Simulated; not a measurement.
Task: Each is relaxed and computed with PBE in a plane-wave PAW code. Which is the only metal?
A) MoS2, R3m (Mo on 3a, S on 3a, S on 3a)
B) MoSe2, P6_3/mmc (Mo on 2c, Se on 4f)
C) GeMo2, P6_3/mmc (Ge on 2c, Mo on 2a, Mo on 2d)
D) Te2Mo, P6_3/mmc (Mo on 2c, Te on 4f)

Result: C, GeMo2, P6_3/mmc (Ge on 2c, Mo on 2a, Mo on 2d). GeMo2: metal; MoS2: gap 1.45 eV (indirect); Te2Mo: gap 0.97 eV (indirect); MoSe2: gap 1.42 eV. Constructed cells (a structure type filled with these elements, in neither database checked): GeMo2, P6_3/mmc (Ge on 2c, Mo on 2a, Mo on 2d). Relaxed with the layers too far apart, which makes the gaps wider than at the usual cells of the phases: MoS2, Te2Mo and MoSe2. Weakly bound layers, chains or molecules computed without a dispersion correction, so cells and soft constants are ill determined: MoS2, R3m (Mo on 3a, S on 3a, S on 3a); Te2Mo, P6_3/mmc (Mo on 2c, Te on 4f); MoSe2, P6_3/mmc (Mo on 2c, Se on 4f). All cells were relaxed under the symmetry of their starts (and spin orders); stability against distortions was not tested throughout. Rows with no word on spin ran without spin polarisation. Spin–orbit coupling is left out wherever it is not named.

Potentials: the later of the program's two PAW sets.
